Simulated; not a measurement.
Input file for the program:

Input:
```yaml
crystal:
  lattice:
    - [-1.8685653072, 1.8685653072, 4.3049816379]
    - [1.8685653072, -1.8685653072, 4.3049816379]
    - [1.8685653072, 1.8685653072, -4.3049816379]
  atoms:
    - { symbol: Nb, position: [0.0, 0.0, 0.0] }
    - { symbol: Ga, position: [0.5, 0.5, 0.0] }
    - { symbol: Ga, position: [0.75, 0.25, 0.5] }
    - { symbol: Ga, position: [0.25, 0.75, 0.5] }
kpoints:
  mp_grid: { grid: [15, 15, 15] }
  band_path:
    path:
      - [[0.0, 0.0, 0.0], [0.0, 0.0, 0.5], [0.25, 0.25, 0.25], [0.0, 0.5, 0.0], [0.0, 0.0, 0.0], [0.5, 0.5, -0.5], [0.2970992471, 0.7029007529, -0.2970992471]]  # Γ-X-P-N-Γ-M-S
      - [[-0.2970992471, 0.2970992471, 0.2970992471], [0.0, 0.0, 0.0]]  # S_0-Γ
      - [[0.0, 0.0, 0.5], [-0.0941984941, 0.0941984941, 0.5]]  # X-R
      - [[0.5, 0.5, -0.0941984941], [0.5, 0.5, -0.5]]  # G-M
    npoints: 12
basis: { xc_grid: 2 }
hamiltonian:
  xc: lda
  pseudopotentials: { kind: paw }
scf:
  n_extra_bands: 8
  convergence: { dr2_threshold: 0.0000000001 }
  occupations: { method: gaussian, width: 0.1 }
checkpoint: { write: metal.run }
output:
  forces: true
  stress: true
  eigenvalues: true
  cutoff_correction: 700 eV
  dos:
    e_range: [-15.0, 12.0]
    de: 0.05
    nscf_kmesh: { grid: [23, 23, 23] }
    projected: { site_lists: { cell: [Ga, Nb] } }
```

Output (shortened):

```
Pseudopotential: Nb, paw, valence charge 13
Pseudopotential: Ga, paw, valence charge 13
Functional definition: SPW92
Crystal: 4 atoms, lattice volume = 60.124 Å³
Basis set: ecut = 420 eV, 1195 PW (Γ), exchange–correlation on 72×72×72 points (8 copies of the dense FFT grid, shifted against one another)
Bands: 34, of which v1, the nominal top of the filled ones, is band 26 counted from 1 (25 counted from 0)
Symmetry: 16 space group operations
Space group: I4/mmm (ITA 139), of the structure as read, at distance tolerance 3.9e-5 Å
k-points: 288 of 3375
SCF iter   1: F=—  HF=-15565.016867 eV  |F-HF|=—  |Δ(HF+E_count)|=         —  Δρ=6.66e-3  dr2=1.15e-2  ethr=1.77e-3  ⟨swp⟩=5.9  Hψ=44232  notcnv=0  defer=6
preconditioner: auto → Kerker (q_TF=auto, 2.663 Å⁻¹)
SCF iter   2: F=—  HF=-15565.013779 eV  |F-HF|=—  |Δ(HF+E_count)|=   3.09e-3  Δρ=3.01e-3  dr2=3.11e-3  ethr=2.21e-5  ⟨swp⟩=2.0  Hψ=16511  notcnv=0  defer=9
SCF iter   3: F=—  HF=-15565.013192 eV  |F-HF|=—  |Δ(HF+E_count)|=   5.87e-4  Δρ=1.76e-3  dr2=1.20e-3  ethr=5.99e-6  ⟨swp⟩=2.5  Hψ=15301  notcnv=0  defer=9
SCF iter   4: F=—  HF=-15565.012915 eV  |F-HF|=—  |Δ(HF+E_count)|=   2.77e-4  Δρ=2.67e-4  dr2=6.01e-5  ethr=2.31e-6  ⟨swp⟩=2.2  Hψ=11747  notcnv=0  defer=9
SCF iter   5: F=—  HF=-15565.012893 eV  |F-HF|=—  |Δ(HF+E_count)|=   2.18e-5  Δρ=5.70e-5  dr2=2.15e-6  ethr=1.16e-7  ⟨swp⟩=2.1  Hψ=14887  notcnv=0  defer=9
SCF iter   6: F=—  HF=-15565.012893 eV  |F-HF|=—  |Δ(HF+E_count)|=   5.38e-7  Δρ=2.03e-5  dr2=3.18e-7  ethr=4.14e-9  ⟨swp⟩=2.0  Hψ=15419  notcnv=0  defer=9
SCF iter   7: F=—  HF=-15565.012893 eV  |F-HF|=—  |Δ(HF+E_count)|=   1.09e-8  Δρ=1.10e-5  dr2=5.94e-8  ethr=6.12e-10  ⟨swp⟩=2.0  Hψ=15472  notcnv=0  defer=9
SCF iter   8: F=—  HF=-15565.012893 eV  |F-HF|=—  |Δ(HF+E_count)|=   6.96e-8  Δρ=5.18e-6  dr2=1.37e-8  ethr=1.14e-10  ⟨swp⟩=2.0  Hψ=15395  notcnv=0  defer=9
SCF iter  10: F=-15565.012893 eV  HF=-15565.012893 eV  |F-HF|=3.27e-11  |Δ(HF+E_count)|=  9.64e-11  Δρ=2.57e-7  dr2=4.90e-11  ethr=1.00e-12  ⟨swp⟩=6.3  Hψ=47089  notcnv=0
SCF 1 converged in 10 iterations: F = -15565.012893 eV  dr2 = 4.90e-11
NSCF: frozen V_eff on 112 k-points
NSCF: frozen V_eff on 936 k-points
SCF converged after 10 iterations
Free energy (F): -15565.012893 eV
Harris-Foulkes:  -15565.012893 eV  (|F-HF|=3.27e-11)
Internal energy: -15565.009687 eV  (E = F + TS)
E sigma→0 (E₀):  -15565.011290 eV
Entropy (-TS):   -0.003205 eV (-0.801 meV/atom)
Estimated correction to a cutoff of 700 eV: -0.003894 eV
Fermi energy:    15.277632 eV
--- Per-component energies (eV) ---
  E_band       = -25.278457
  E_kinetic    = 750.016714
  E_local      = -5451.642641  (includes V_loc(G=0)·N_el)
  E_nonlocal   = 1401.600833
  E_hartree    = 2507.250299
  E_xc         = -385.888416
  E_vxc        = -394.852816  (∫ρ·V_xc dr)
  E_paw        = -8699.373323  (= ΣΔE_a)
  E_vpaw       = -1344.900750  (= ΣTr[D̂ρ^β])
  E_aug_tail   = -0.000407  (compensation charges beyond the density's cutoff)
  E_ewald      = -5692.583881
  E_core_change = 5.611134  (= ΣΔE_core)
  E_smearing   = -0.003205  (= −TS)
  E_closure    =  0.000000  (closes the sum)
  Σ components = -15565.012893   (vs F -15565.012893, Δ=0.00e0)
  [band-id]    e_kinetic+e_local+e_nonlocal+2·e_hartree+e_vxc+e_vpaw+e_augmentation_tail = -25.278468   (vs E_band -25.278457, Δ=-1.10e-5)
--- Forces (eV/Å), atoms counted from 1 ---
  atom   1  Nb     0.00000000     0.00000000     0.00000000
  atom   2  Ga     0.00000000     0.00000000     0.00000000
  atom   3  Ga     0.00000000     0.00000000     0.00000000
  atom   4  Ga     0.00000000     0.00000000     0.00000000
  max |Σ_I F_I| component: 0.0 eV/Å
--- Stress (GPa, compression-positive) ---
       -0.000113       0.000000       0.000000
        0.000000      -0.000113       0.000000
        0.000000       0.000000      -0.001606
  P = ⅓ Tr σ = -0.0006 GPa (-0.006 kbar)
--- Band table (eV; the first three rows and the last of 288) ---
  k-point 0: bands = ["-39.6123", "-15.8522", "-15.8522", "-15.6937", "-0.4146", "-0.2901", "-0.2631", "-0.1462", "-0.1462", "-0.1228", "-0.1177", "-0.0784", "-0.0784", "-0.0497", "0.1733", "0.1793", "0.1793", "0.2319", "0.4056", "3.0518", "10.1071", …
  k-point 1: bands = ["-39.6119", "-15.8571", "-15.8556", "-15.6931", "-0.4005", "-0.2805", "-0.2522", "-0.1484", "-0.1443", "-0.1195", "-0.1177", "-0.0861", "-0.0625", "-0.0392", "0.1631", "0.1681", "0.1845", "0.2242", "0.3863", "3.1582", "10.1913", …
  k-point 2: bands = ["-39.6108", "-15.8703", "-15.8652", "-15.6915", "-0.3671", "-0.2518", "-0.2233", "-0.1553", "-0.1373", "-0.1230", "-0.1115", "-0.0826", "-0.0243", "-0.0220", "0.1368", "0.1454", "0.1807", "0.2023", "0.3393", "3.4749", "10.4199", …
  k-point 287: bands = ["-39.6119", "-15.8565", "-15.8522", "-15.7043", "-0.3814", "-0.3670", "-0.3177", "-0.3174", "-0.2092", "-0.1544", "-0.1460", "-0.0640", "0.1318", "0.1354", "0.1364", "0.1377", "0.2271", "0.2454", "0.3950", "4.8721", "5.8014", …
```

Cost: around 2.1 core-minutes (rough) on shared cores.

The workflow started from a Materials Project entry (that database holds measured and hypothetical structures alike); the Crystallography Open Database files this formula in space group No. 139, but the cells were not matched. Whether it is the stable phase at ambient conditions was not checked. Symmetry was held in the LDA relaxation; of distortions, only those at the zone centre were tested. No spin polarisation was allowed. Scalar-relativistic: spin–orbit coupling is off unless named, which matters more the heavier the elements.

Potentials: the later of the program's two PAW sets.

The program is a plane-wave DFT code.
